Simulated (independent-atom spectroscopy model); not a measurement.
## Angle-resolved photoemission from 1.9 nm Fe on SiC

Model calculation of the angle-resolved photoelectron peak ratio of a uniform film on a substrate, with effective attenuation lengths from TPP-2M inelastic mean free paths (nominal band gaps) corrected for elastic scattering by the single-scattering albedo, Dirac-Hartree-Slater cross sections, magic-angle geometry in the dipole approximation. Angles are from the surface normal. Film Fe (7.01 g/cm³) on SiC (3.21 g/cm³), photon energy 1486.7 eV, peaks Fe 2p3/2 (film) and C 1s (substrate).

Attenuation lengths: 1.11 nm for the film peak in the film, 1.61 nm for the substrate peak in the film and 2.32 nm in the substrate.

The ratio is R = R∞·[1 − exp(−d/(L_f cos θ))]/exp(−d/(L_s cos θ)), with L_f and L_s the first two lengths and R∞ = 7.926 the ratio of the bulk signals, which holds the third.

```tsv
emission angle (°)	film/substrate ratio
0	21.2
10	21.7
20	23.4
30	26.8
40	33.2
45	38.5
50	46.5
55	59.3
```
